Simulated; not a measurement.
**Property card for OsCl₄**

Level of theory: DFT PBE+D3(BJ), scalar-relativistic, plane waves, PAW.

Plane waves to 420 eV, a k mesh through Γ of 6×6×10 on the computed 5-atom cell and Gaussian smearing (0.01 eV); collinear spin from starting moments 1.11 0 0 0.21 0.21 μB.

The structure is relaxed at this level of theory with its symmetry kept. Whether it is the stable form of this composition wasn't checked.

```
CELL_PARAMETERS angstrom
3.99663 -4.18253 0.00000
3.99663 4.18253 0.00000
0.00000 0.00000 3.60583
ATOMIC_POSITIONS crystal
Os 0.00000 0.00000 0.00000
Cl 0.81372 0.18628 0.50000
Cl 0.18628 0.81372 0.50000
Cl 0.28377 0.28377 0.00000
Cl 0.71623 0.71623 0.00000
```

| Item | Value |
| --- | --- |
| Space group | Cmmm (No. 65) |
| Volume per atom | 24.11 Å³ |
| Kohn–Sham band gap | 0.26 eV |
| Löwdin character of the top 1 eV of the valence band | Os 5d 61 %, Cl 3p 38 % |
| Löwdin character of the lowest 1 eV of the conduction band | Os 5d 61 %, Cl 3p 37 % |
| Bader charges (e) | Os (1 in the cell) 1.36, Cl (2 in the cell) -0.33, Cl (2 in the cell) -0.35 |
| Total moment | 2.00 μB per cell |
| Site moments (μB; atoms counted from 1 over the whole cell) | Os (atom 1) 1.01, Cl (atom 4) 0.19, Cl (atom 5) 0.19 |

Spin-orbit coupling is left out, which matters for the bands of heavy elements.

Only this magnetic start was tried.

Cost: 1 run of about 2.5 core-minutes, on Arm Neoverse V1 (shared hosts).